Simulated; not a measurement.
NaCl (rock salt, Fm-3m) under volume change, plane-wave PAW PBE, scaled uniformly.

| V (Å³/atom) | E − E(relaxed) (meV/atom) | P (GPa) | gap on the k-mesh (eV) |
|---|---|---|---|
| 21.016 | 16.5 | 2.78 | 5.37 |
| 21.709 | 6.9 | 1.69 | 5.24 |
| 22.402 | 1.6 | 0.78 | 5.11 |
| 23.095 | 0.0 | 0.00 | 5.00 |
| 23.787 | 1.4 | -0.65 | 4.89 |
| 24.480 | [?] | [?] | [?] |
| 25.173 | [?] | [?] | [?] |

**Question.** What belongs in the gaps?

**Answer.** 
- 24.480, E − E(relaxed) (meV/atom): 5.5
- 24.480, P (GPa): -1.20
- 24.480, gap on the k-mesh (eV): 4.79
- 25.173, E − E(relaxed) (meV/atom): 11.7
- 25.173, P (GPa): -1.67
- 25.173, gap on the k-mesh (eV): 4.69

**Question.** What does a third-order Birch–Murnaghan fit give for V₀, B₀ and B′?

**Answer.** V₀ = 23.10 Å³/atom, B₀ = 23.6 GPa, B′ = 4.6.

**Question.** How does the gap respond to pressure near equilibrium?

**Answer.** dE_g/d ln V ≈ -3.7 eV, so dE_g/dP = −(dE_g/d ln V)/B₀ ≈ 160 meV/GPa (for the gap sampled on this mesh).

Symmetry was held in the PBE relaxation; phonons on a q-mesh show no instability.

Potentials: the later of the program's two PAW sets.
